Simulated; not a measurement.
Ir:
```
Ir
1.0
   -1.53783     1.53783     1.53783
    1.53783    -1.53783     1.53783
    1.53783     1.53783    -1.53783
Ir
1
Direct
  0.00000   0.00000   0.00000
```

Relaxed with PBEsol. Special points in fractions of this cell's reciprocal vectors: Γ (0.000, 0.000, 0.000); H (0.500, -0.500, 0.500); N (0.000, 0.000, 0.500); P (0.250, 0.250, 0.250).

Q: List the band energies nearest the Fermi level at these points for PBEsol (plane waves, PAW).

A: In eV from the Fermi level; about four levels below and three above (degenerate sets whole), none deeper than 8.9 eV; … stands for higher levels left out; points with the same levels are listed once.

```json
[
 {"k": "Γ", "below": "-3.59 -3.59 -3.59 -0.53 -0.53", "above": "…"},
 {"k": "H", "below": "-7.04 -7.04", "above": "1.57 1.57 1.57"},
 {"k": "N", "below": "-5.42 -0.70 -0.12 -0.02", "above": "2.28 …"},
 {"k": "P", "below": "-4.70 -4.70 -4.70", "above": "0.08 0.08 5.38"}
]
```

Space group Im-3m (bcc (W type)). The start of the workflow was typed in or built on a structure type; neither database checked (COD, Materials Project) lists it. It is not the phase usual at ambient conditions (space group No. 225). The cell was relaxed with PBEsol under the symmetry of its start. At this level the phase is mechanically unstable. No spin polarisation was allowed. Spin–orbit coupling is left out wherever it is not named.

Potentials: the earlier of the program's two PAW sets. The files were generated under PBE; for other functionals the program regenerates the frozen cores, and for LDA and PBEsol the local potential too.
